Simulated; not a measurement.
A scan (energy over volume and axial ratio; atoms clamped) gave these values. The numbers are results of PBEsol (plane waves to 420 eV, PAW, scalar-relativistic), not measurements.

The shear modulus C′ = (C11 − C12)/2 (fit, atoms clamped) is 15.3 GPa.

### Question
Of these crystals, all scanned alike, which one is it?
A) AgCl (rock salt)
B) hypothetical VN (zinc blende)
C) hypothetical TlBr (zinc blende)

### Answer
A, AgCl (rock salt). The others have, for the shear modulus C′ = (C11 − C12)/2: VN 60 GPa, TlBr 0 GPa

All were relaxed with their symmetry unable to fall. Spin-orbit coupling is left out. TlBr was placed on the zincblende prototype; in this space group it isn't among the measured cells at hand, so it is a hypothetical phase, unless it forms under other conditions; the measured ambient cells at hand have space group No. 221. VN is run without spin polarisation. VN was placed on the zincblende prototype; in this space group it isn't among the measured cells at hand, so it is a hypothetical phase, unless it forms under other conditions; the measured ambient cells at hand have space group No. 225.

(Under strain, the slope of the energy per volume gives the stress and its curvature an elastic modulus.)
